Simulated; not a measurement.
## WC-type PaTe

Method: PBE, scalar-relativistic; collinear spin; PAW, 420 eV, Γ-centred 10×10×8 mesh, 0.05 eV Gaussian smearing; PAW files: the program's generated set soft_2.

```cif
data_structure
_symmetry_space_group_name_H-M 'P-6m2'
_symmetry_Int_Tables_number 187
_cell_length_a 3.7973
_cell_length_b 3.7973
_cell_length_c 4.5051
_cell_angle_alpha 90.000
_cell_angle_beta 90.000
_cell_angle_gamma 120.000
_cell_volume 56.26
loop_
_atom_site_label
_atom_site_type_symbol
_atom_site_symmetry_multiplicity
_atom_site_Wyckoff_symbol
_atom_site_fract_x
_atom_site_fract_y
_atom_site_fract_z
_atom_site_occupancy
Pa1 Pa 1 a 0.00000 0.00000 0.00000 1
Te1 Te 1 f 0.66667 0.33333 0.50000 1
```

This is a trial structure: such lanthanide and actinide compounds mostly take the rock-salt structure.

Magnetic state: ferromagnetic, site spin moments Pa 0.79 μB.

The cell above was scaled in volume, and shape and atoms were relaxed at each volume within its symmetry. Energies are counted from the cell above.

The cell is relaxed to zero pressure at this level.

```tsv
V (Å³/atom)	ΔE (meV/atom)	P from the stress (GPa)
26.582	20.77	4.23
27.004	10.81	3.05
27.566	2.61	1.47
28.129	0.00	0.04
28.691	2.38	-1.34
29.254	9.36	-2.57
30.098	27.52	-4.14
30.942	53.41	-5.39
```

Do the energies and the pressures agree? Compare −ΔE/ΔV between neighbouring points (1 meV/Å³ = 0.1602 GPa) with the mean of their pressures.

```json
{"interval (Å³/atom)": "26.58 to 27.00", "−ΔE/ΔV (GPa)": "3.8", "mean P (GPa)": "3.6"}
{"interval (Å³/atom)": "27.00 to 27.57", "−ΔE/ΔV (GPa)": "2.3", "mean P (GPa)": "2.3"}
{"interval (Å³/atom)": "27.57 to 28.13", "−ΔE/ΔV (GPa)": "0.7", "mean P (GPa)": "0.8"}
{"interval (Å³/atom)": "28.13 to 28.69", "−ΔE/ΔV (GPa)": "-0.7", "mean P (GPa)": "-0.6"}
{"interval (Å³/atom)": "28.69 to 29.25", "−ΔE/ΔV (GPa)": "-2.0", "mean P (GPa)": "-2.0"}
{"interval (Å³/atom)": "29.25 to 30.10", "−ΔE/ΔV (GPa)": "-3.4", "mean P (GPa)": "-3.4"}
{"interval (Å³/atom)": "30.10 to 30.94", "−ΔE/ΔV (GPa)": "-4.9", "mean P (GPa)": "-4.8"}
```
They differ by 0.15 GPa at most.

What do the two routes give for V0, B0 and B0′?

A third-order Birch–Murnaghan fit of the energies: V0 = 28.13 Å³/atom, B0 = 71 GPa, B0′ = 4.0. A polynomial of P in ln V, with B = −dP/d ln V at P = 0: V0 = 28.14 Å³/atom, B0 = 71 GPa, B0′ = 2.8. The two B0′ disagree, so these points don't fix it: the range is narrow, and mesh and smearing noise enter a third derivative strongly.

The largest spin moment goes from 0.62 to 0.94 μB along the curve.

B0·V0 = 71.3 GPa × 28.13 Å³ = 12.53 eV/atom sets the scale: near the minimum ΔE ≈ ½ B0 V0 x², with x = V/V0 − 1, and a pressure of 0.7 GPa squeezes the volume by about 1 %. At the ends of the curve: x = −5.5 % predicts 19.0 meV/atom and the run gives 20.8; x = +10.0 % predicts 62.6 meV/atom and the run gives 53.4. The curve is steeper than the parabola on the compressed side and flatter on the expanded side: the bulk modulus rises with pressure.

The moment grows with the volume: wider spacing narrows the bands, and exchange then polarises them more fully.

The moments change along the equation of state, so B0 holds a magnetic softening and is less sure. For elements this heavy, spin–orbit coupling would shift levels and gaps; it isn't included here. The run wasn't fully tested for a lower electronic state. Site moments are of spin, integrated over atomic spheres. The run is a metal.

Timing: 8 of the runs behind this (inputs of 2 atoms) took 28 to 42 s of wall time each (median 32 s), on 2 threads of Arm Neoverse V2. Launch command: `dft run input.yaml --threads 2 --pin off --max-ram 3072MiB --backend cpu --events-out ev --progress --plain --runs-dir out`. The hosts were shared, so the times are rough. The program was a development build.
